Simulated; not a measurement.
A distorted cell of hypothetical Ag (simple cubic):

```
CELL_PARAMETERS angstrom
      5.50068     0.00000     0.00000
      0.00000     2.75034     0.00000
      0.00000     0.00000     2.75034
ATOMIC_POSITIONS crystal
  Ag 0.98182 0.00000 0.00000
  Ag 0.51818 0.00000 0.00000
```

All values below come from PBE (plane waves to 420 eV, PAW, scalar-relativistic). k mesh 9×17×17 (Γ-centred), Fermi-Dirac smearing 0.05 eV. Compression counts positive. With partly filled bands, energies and forces of such displacements shift with the k mesh and the smearing. Ag was placed on the given prototype; in this space group it isn't among the measured cells at hand, so it is a hypothetical phase, unless it forms under other conditions; the measured ambient cells at hand have space group No. 225. Ag was relaxed with its symmetry unable to fall.

Problem. Predict the force on every atom, in eV/Å.

Solution. 
```
atom      Fx     Fy     Fz
----  ------  -----  -----
Ag1    1.242  0.000  0.000
Ag2   -1.242  0.000  0.000
```

Problem. What is the stress tensor (GPa)?

Solution. 
```
    5.3      0.0      0.0
    0.0      0.2      0.0
    0.0      0.0      0.2
```
The pressure, a third of the trace, is 1.9 GPa.

(For displaced atoms, the force is minus the slope of the energy, and its curvature is a force constant, which sets phonon frequencies.)
